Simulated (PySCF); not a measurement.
A molecule has these computed properties:

* **orbital gap (PBE/def2-TZVPD, PySCF; gas phase, geometry PBE0-D3(BJ)/def2-SVP)**: 3.01 eV
* **orbital gap (r2SCAN/def2-TZVPD, PySCF; gas phase, geometry PBE0-D3(BJ)/def2-SVP)**: 3.27 eV
* **mean static polarisability (r2SCAN/def2-TZVPD, PySCF; gas phase, geometry PBE0-D3(BJ)/def2-SVP)**: 54.6 bohr³
* **highest occupied level (r2SCAN/def2-TZVPD, PySCF; gas phase, geometry PBE0-D3(BJ)/def2-SVP)**: -12.78 eV
* **highest occupied level (PBE/def2-TZVPD, PySCF; gas phase, geometry PBE0-D3(BJ)/def2-SVP)**: -12.70 eV
* **mean static polarisability (ωB97X/def2-TZVPD, PySCF; gas phase, geometry B3LYP-D3(BJ)/def2-SVP)**: 54.2 bohr³
* **mean static polarisability (PBE/def2-TZVPD, PySCF; gas phase, geometry PBE0-D3(BJ)/def2-SVP)**: 53.4 bohr³
* **highest occupied level (ωB97X/def2-TZVPD, PySCF; gas phase, geometry B3LYP-D3(BJ)/def2-SVP)**: -15.59 eV
* **orbital gap (ωB97X/def2-TZVPD, PySCF; gas phase, geometry B3LYP-D3(BJ)/def2-SVP)**: 8.63 eV

**Question.** Identify it.
A. CH4Zn (SMILES [CH3][ZnH])
B. H3NZn (SMILES [NH2][ZnH])
C. C2H5Zn+ (SMILES C[CH2][Zn+])
D. CH2I+ (SMILES [CH2+]I)

**Answer.** C, C2H5Zn+ (SMILES C[CH2][Zn+]). The others differ: H3NZn (SMILES [NH2][ZnH]) has highest occupied level -5.52 eV (PBE/def2-TZVPD, PySCF; gas phase, geometry PBE0-D3(BJ)/def2-TZVP) and orbital gap 4.44 eV (PBE/def2-TZVPD, PySCF; gas phase, geometry PBE0-D3(BJ)/def2-TZVP); CH4Zn (SMILES [CH3][ZnH]) has highest occupied level -9.89 eV (ωB97X/def2-TZVPD, PySCF; gas phase, geometry PBE0-D3(BJ)/def2-TZVP) and mean static polarisability 40.3 bohr³ (ωB97X/def2-TZVPD, PySCF; gas phase, geometry PBE0-D3(BJ)/def2-TZVP); CH2I+ (SMILES [CH2+]I) has orbital gap 1.77 eV (PBE/def2-TZVPD, PySCF; gas phase, geometry PBE-D3(BJ)/def2-TZVP) and mean static polarisability 37.6 bohr³ (PBE/def2-TZVPD, PySCF; gas phase, geometry PBE-D3(BJ)/def2-TZVP).
